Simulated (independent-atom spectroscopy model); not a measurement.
Angle-resolved photoemission from 11 nm Sc on GaN

Calculated: angle-resolved photoelectron peak ratio of a uniform film on a substrate, with effective attenuation lengths from TPP-2M inelastic mean free paths (nominal band gaps) corrected for elastic scattering by the single-scattering albedo, Dirac-Hartree-Slater cross sections, magic-angle geometry in the dipole approximation. Angles are from the surface normal. Film Sc (2.65 g/cm³) on GaN (6.15 g/cm³), photon energy 9251.7 eV, peaks Sc 1s (film) and Ga 2s (substrate).

Attenuation lengths: 9.03 nm for the film peak in the film, 14.2 nm for the substrate peak in the film and 9.61 nm in the substrate.

The ratio is R = R∞·[1 − exp(−d/(L_f cos θ))]/exp(−d/(L_s cos θ)), with L_f and L_s the first two lengths and R∞ = 2.878 the ratio of the bulk signals, which holds the third.

| emission angle (°) | film/substrate ratio |
| --- | --- |
| 0 | 4.40 |
| 10 | 4.49 |
| 20 | 4.77 |
| 30 | 5.32 |
| 40 | 6.30 |
| 45 | 7.08 |
| 50 | 8.17 |
| 55 | 9.79 |
